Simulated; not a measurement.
Relaxed ZrN (rock salt):

```
ZrN
1.0
    0.00000     2.29325     2.29325
    2.29325     0.00000     2.29325
    2.29325     2.29325     0.00000
N Zr
1 1
Cartesian
  0.00000   0.00000   0.00000
  2.29325   2.29325   2.29325
```

In this cell atom 1 (N, nearest neighbour Zr at 2.293 Å; its periodic images, 3.2 Å or more away, move with it) is moved by s along Cartesian z, unit vector (0.000, 0.000, 1.000); all other atoms and the cell stay fixed.

Level of theory: r2SCAN (plane waves to 500 eV, PAW, scalar-relativistic). k mesh 14×14×14 (Γ-centred), Fermi-Dirac smearing 0.05 eV. Energies are smeared free energies. With partly filled bands, energies and forces of such displacements shift with the k mesh and the smearing. The PAW data are the program's earlier set. ZrN is run without spin polarisation. ZrN was relaxed with its symmetry unable to fall. The zero of ΔE is the undisplaced structure. The last digit holds for this mesh only.

```csv
s (Å),ΔE (meV/cell)
-0.230,282.2
-0.184,withheld
-0.138,100.8
-0.092,44.7
-0.046,11.2
0.000,0.0
0.046,11.2
0.092,44.7
0.138,100.8
0.184,withheld
0.230,282.2
```

Task: Fit an even polynomial form (powers 2, 4) to the given rows and predict ΔE at s = 0.184.

Result: Least squares on the 9 given rows: ΔE = (5270)·s² + (1213)·s⁴, in meV/cell with s in Å; root-mean-square residual 0.02 meV/cell. At 0.184 the fit gives 179.8 meV/cell; the calculation gives 179.8 meV/cell, the same to the digits shown. The quadratic term alone would give 178.4 meV/cell.

(For displaced atoms, the force is minus the slope of the energy, and its curvature is a force constant, which sets phonon frequencies.)
